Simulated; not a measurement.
Values for one crystal, relaxed and computed with an electronic-structure code at the PBEsol level (PAW); other levels are named.

```yaml
volume_per_atom: 13.16 Å³
band_gap: 0.10 eV (direct)
mechanical_stability: stable (all eigenvalues of C positive)
HSE06 gap on the PBEsol cell: 1.16 eV
dynamical_stability_on_the_path: unstable, down to 462i cm⁻¹
Gap with spin–orbit coupling: 0.09 eV
Highest zone-centre frequency (without LO–TO term): 460 cm⁻¹
```

Pick the material that matches.
(A) ZrO2, P2_1/c (Zr on 4e, O on 4e, O on 4e)
(B) CdSiN2, R-3m (Cd on 3a, Si on 3b, N on 6c)
(C) AlBN2, P3m1 (B on 1b, N on 1b, Al on 1c, N on 1c)
(D) BaTiNOF, Pmmm (Pearson symbol oP5)

D, BaTiNOF, Pmmm (Pearson symbol oP5)

The start of the workflow was typed in or built on a structure type; neither database checked (COD, Materials Project) lists it. Its standing as an ambient phase is unchecked. The cell was relaxed with PBEsol under the symmetry of its start. The workflow began spin-polarised and lost its moments. Scalar-relativistic: spin–orbit coupling is off unless named, which matters more the heavier the elements.

Potentials: the earlier of the program's two PAW sets. The files were generated under PBE; for other functionals the program regenerates the frozen cores, and for LDA and PBEsol the local potential too.
